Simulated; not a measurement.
YGa₂:
```cif
data_Ga2Y
_chemical_formula_sum 'Y1 Ga2'
_space_group_name_H-M_alt 'P6/mmm'
_space_group_IT_number 191
_space_group_name_Hall '-P 6 2'
_cell_length_a 4.21536
_cell_length_b 4.21536
_cell_length_c 4.12107
_cell_angle_alpha 90.000
_cell_angle_beta 90.000
_cell_angle_gamma 120.000
loop_
_atom_site_label
_atom_site_type_symbol
_atom_site_symmetry_multiplicity
_atom_site_Wyckoff_symbol
_atom_site_fract_x
_atom_site_fract_y
_atom_site_fract_z
_atom_site_occupancy
Y1 Y 1 a 0.00000 0.00000 0.00000 1
Ga1 Ga 2 d 0.33333 0.66667 0.50000 1
```

This is the PBE-relaxed structure.

Problem. All from the unnamed program at the PBE level (PAW), unless another level is named. Estimate the formation energy from the elements (no fitted shifts).

Solution. -0.67 eV/atom.

Problem. Give the density of states at the Fermi level.

Solution. 0.41 states/eV per atom (mean over ±0.08 eV).

The workflow started from a Materials Project entry (that database holds measured and hypothetical structures alike); the Crystallography Open Database files this formula in space group No. 191, but the cells were not matched. Whether it is the stable phase at ambient conditions was not checked. Symmetry was held in the PBE relaxation; whether a distortion lowers the energy is not shown. No spin polarisation was allowed. The references are the lowest solids computed at this level, not always the standard phases. Spin–orbit coupling is left out wherever it is not named.

Potentials: the earlier of the program's two PAW sets.
